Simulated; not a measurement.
Values for one crystal, relaxed and computed with DFT-PBE with PAW potentials; other levels are named.

- Volume per atom: 13.60 Å³
- Band gap: 1.89 eV (indirect)
- Valence-band maximum: on the K–Γ line, 29 % of the way from K
- Smallest direct gap on the standard path: 1.97 eV
- Conduction-band minimum: at L (4 equivalent valleys)
- Formation energy from the elements (no fitted shifts): -3.41 eV/atom

Q: Which of these materials gives this?
A. CeO2, fluorite
B. ZnO, wurtzite
C. RbCl, rock salt
D. CuCl, zinc blende

A: A, CeO2, fluorite

Space group Fm-3m (fluorite). The PBE relaxation kept the symmetry of its start. The run is not spin-polarised. The 4f shell is in the valence. No Hubbard U is applied. The references are the lowest solids computed at this level, not always the standard phases (solids in place of the gases). Spin–orbit coupling is left out wherever it is not named.

Potentials: the later of the program's two PAW sets.
